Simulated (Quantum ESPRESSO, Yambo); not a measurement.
**G0W0 results for CdCl₂ monolayer**

```
CdCl2
1.0
    3.81565     0.00000     0.00000
   -1.90782     3.30445     0.00000
    0.00000     0.00000    15.90000
Cl Cd
2 1
Direct
  0.66667   0.33333   0.08990
  0.33333   0.66667   0.91010
  0.00000   0.00000   0.00000
```

The layer was cut from Materials Project entry mp-22881 and relaxed with PBEsol in a cell 15.9 Å high, with the Coulomb interaction truncated along z.

Starting point: PBEsol (Quantum ESPRESSO, PseudoDojo norm-conserving, 102 Ry, without SOC). G0W0 in Yambo: 6×6×1 Γ-centred k mesh, bands 5 to 101 and a 6 Ry block in the screening, 101 bands in G with the Bruneval-Gonze terminator, plasmon pole fitted at 27.2 eV, slab-truncated Coulomb interaction, stochastic integration of W near q = 0.

| Item | Result |
|---|---|
| PBEsol gap along the band path | 4.00 eV |
| PBEsol gap between the mesh's edge points (Γ → Γ) | 4.00 eV |
| G0W0 gap between the same points | 7.06 eV |

```json
[
 {"k point": "Γ", "band": "VB", "E PBEsol (eV)": "0.00", "E QP (eV)": "-1.64", "shift (eV)": "-1.64", "Z": "0.81"},
 {"k point": "Γ", "band": "CB", "E PBEsol (eV)": "4.00", "E QP (eV)": "5.41", "shift (eV)": "1.41", "Z": "0.85"},
 {"k point": "M", "band": "VB", "E PBEsol (eV)": "-0.07", "E QP (eV)": "-1.72", "shift (eV)": "-1.65", "Z": "0.81"},
 {"k point": "M", "band": "CB", "E PBEsol (eV)": "4.84", "E QP (eV)": "6.61", "shift (eV)": "1.77", "Z": "0.85"}
]
```

Energies count from the PBEsol valence-band maximum.

Nearest settings tried, and what they do to the gap: 42 bands in G: +47 meV. Not varied: bands in W, block, mesh, cell height. So the settings aren't converged at that level.

Spin-orbit splittings are left out.

This is a model layer cut from the bulk structure; whether it is stable on its own was not checked.
